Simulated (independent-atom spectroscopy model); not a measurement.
**SrNd₂Fe₂O₇: ion backscattering**

Material: SrNd₂Fe₂O₇, density 6.331 g/cm³ (from a DFT-relaxed cell). Calculated for a thin film: kinematic factor at the mean atomic weight, Rutherford cross section in the laboratory frame with L'Ecuyer screening, area = atoms × cross section. Energy loss, isotope splitting and nuclear resonances are left out, resolution is ideal, and atoms about as light as the ion give no peak.

Input settings:

```yaml
task: "rbs"
elements: ["Sr", "Nd", "Fe", "O"]
counts: [1, 2, 2, 7]
density: 6.331   # g/cm^3
ion: "He"
ion_energy: 2.3   # MeV
scattering_angle: 150   # deg
```

Conditions: 2.3 MeV ⁴He ions, scattering angle 150°.

| energy (keV) | assignment | relative intensity | kinematic factor | cross section (b/sr) |
| --- | --- | --- | --- | --- |
| 885 | O | 5.6 | 0.3848 | 0.0643 |
| 1759 | Fe | 18.8 | 0.7649 | 0.752 |
| 1939 | Sr | 20.1 | 0.8431 | 1.61 |
| 2074 | Nd | 100.0 | 0.9016 | 4.01 |

**Question.** How do the shares of the listed intensity compare with the atomic fractions?

**Answer.** Nd: 69.2 % of the intensity, 16.7 % of the atoms; Sr: 13.9 % of the intensity, 8.3 % of the atoms; Fe: 13.0 % of the intensity, 16.7 % of the atoms; O: 3.9 % of the intensity, 58.3 % of the atoms. The Rutherford cross section grows roughly as Z².
